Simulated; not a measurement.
## Is this Al2O stable against decomposition?

Computed with DFT PBE, scalar-relativistic, plane waves, PAW. All cells share a 420 eV cutoff and Γ-centred k meshes spaced at most about 0.3 Å⁻¹ (about 0.25 or finer for metals, 2π included). No spin polarisation.

Energies over the elements count from the elements' standard structures at the same level (O₂ as a molecule), with no fitted energy shifts.

All energies are static (0 K, no zero-point motion).

The competitors are the elements and 4 reference phases of this chemical system (from databases or known types: Al11O18, Al2O, Al2O3, AlO2), relaxed at the same level; some compounds that the Crystallography Open Database lists (AlO) aren't among them, so the margin is a lower bound.

The candidate was reached from: NbFe2 type (Fd-3m).

```cif
data_structure
_symmetry_space_group_name_H-M 'Fd-3m:1'
_symmetry_Int_Tables_number 227
_cell_length_a 7.2583
_cell_length_b 7.2583
_cell_length_c 7.2583
_cell_angle_alpha 90.000
_cell_angle_beta 90.000
_cell_angle_gamma 90.000
_cell_volume 382.39
loop_
_atom_site_label
_atom_site_type_symbol
_atom_site_symmetry_multiplicity
_atom_site_Wyckoff_symbol
_atom_site_fract_x
_atom_site_fract_y
_atom_site_fract_z
_atom_site_occupancy
Al1 Al 16 c 0.87500 0.87500 0.12500 1
O1 O 8 b 0.25000 0.75000 0.25000 1
```

The lowest competing mixture at this composition:

```json
{"phase": "Al", "space group": "-", "source": "element", "share of atoms": "0.4444", "ΔE_f (eV/atom)": "0.000"}
{"phase": "Al2O3", "space group": "R-3c (No. 167)", "source": "Materials Project", "share of atoms": "0.5556", "ΔE_f (eV/atom)": "-2.978"}
```

**Question.** What are the hull's energy here, the candidate's formation energy and its margin?

**Answer.** The hull lies at -1.655 eV/atom, the weighted sum of the last column. The candidate has 0.580 eV/atom, which is at least 2.23 eV/atom above it. The candidate matches no cell in the subsets of the Crystallography Open Database and the Materials Project at hand. A phase this far over the hull is unlikely to be made. The Crystallography Open Database lists this formula in another space group (No. 225).
